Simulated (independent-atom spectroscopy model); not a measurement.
Simulated without chemical shifts from Dirac-Slater cross sections, dipole angular factors and TPP-2M paths; analyser transmission is flat. The TPP-2M gap parameter is set to 0, which shortens the paths if the solid is an insulator. Listed are full shells bound by more than 14 eV, with kinetic energy above 150 eV and area above 1 % of the strongest (a doublet is listed only if both partners pass the cuts on binding and kinetic energy, and then whole if its stronger partner passes 1 %); Auger lines and the 2s levels of N, O and F are left out, and shallow levels are bands in real solids. Conditions: photon energy 1486.7 eV, 45° between source and analyser; density 10.917 g/cm³.

Q: Every element of the compound shows at least one peak. Which elements are present, and in what ratio?

```tsv
binding energy (eV)	relative intensity
50.9	12.1
55.7	6.3
63.9	21.8
87.1	5.5
109.8	6.3
335.2	83.3
340.5	57.2
405.2	100.0
411.9	68.7
532.3	56.5
559.9	27.8
618.4	58.9
652.6	28.4
671.6	17.8
772.0	17.5
```

In this model the signal per atom, relative to the largest, is 0.833 for the peak at 335.2, 1.00 for the peak at 405.2.

A: CdPd. Assignments: 50.9 Pd 4p3/2, 55.7 Pd 4p1/2, 63.9 Cd 4p, 87.1 Pd 4s, 109.8 Cd 4s, 335.2 Pd 3d5/2, 340.5 Pd 3d3/2, 405.2 Cd 3d5/2, 411.9 Cd 3d3/2, 532.3 Pd 3p3/2, 559.9 Pd 3p1/2, 618.4 Cd 3p3/2, 652.6 Cd 3p1/2, 671.6 Pd 3s, 772.0 Cd 3s. Intensity over signal per atom gives Pd 83.3/0.833 ≈ 100, Cd 100.0/1.00 ≈ 100, in the ratio 1 : 1.
